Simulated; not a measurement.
A bilayer cut from bulk As (A7 type, space group R-3m), in the bulk's stacking and in-plane cell, with 15 Å of vacuum. The upper layer (atoms 3 to 4) slides over the lower.

```
CELL_PARAMETERS angstrom
      3.78346     0.00000     0.00000
      1.89173     3.27657     0.00000
      0.00000     0.00000    19.65592
ATOMIC_POSITIONS crystal
  As 0.66667 0.66667 0.37930
  As 0.00000 0.00000 0.44576
  As 0.33333 0.33333 0.55424
  As 0.66667 0.66667 0.62070
```

In-plane vectors a = (3.783, 0.000) Å, b = (1.892, 3.277) Å, area 12.40 Å². The shift is s times the vector a + b (length 6.553 Å), so s = 1 restores the start. Atoms relax along the normal only. γ = [E(shift) − E(0)] / area.

The numbers are results of PBE-D3(BJ) (plane waves to 420 eV, PAW, scalar-relativistic), not measurements. k mesh 10×10×1 (Γ-centred), Fermi-Dirac smearing 0.05 eV. Energies are extrapolated to zero smearing. As was relaxed with its symmetry unable to fall. γ is measured from zero shift.

```json
[
 {"s": "0.000", "γ (meV/Å²)": "0.0"},
 {"s": "0.083", "γ (meV/Å²)": "7.8"},
 {"s": "0.167", "γ (meV/Å²)": "15.5"},
 {"s": "0.250", "γ (meV/Å²)": "?"},
 {"s": "0.333", "γ (meV/Å²)": "16.5"},
 {"s": "0.417", "γ (meV/Å²)": "18.2"},
 {"s": "0.500", "γ (meV/Å²)": "23.1"},
 {"s": "0.583", "γ (meV/Å²)": "26.3"},
 {"s": "0.667", "γ (meV/Å²)": "27.1"},
 {"s": "0.750", "γ (meV/Å²)": "26.3"},
 {"s": "0.833", "γ (meV/Å²)": "?"},
 {"s": "0.917", "γ (meV/Å²)": "10.2"}
]
```

What belongs in the gaps?


- 0.250, γ (meV/Å²): 16.9
- 0.833, γ (meV/Å²): 22.5

(The slope of γ gives the shear force per area between the displaced halves; near zero shift its curvature is an elastic stiffness.)
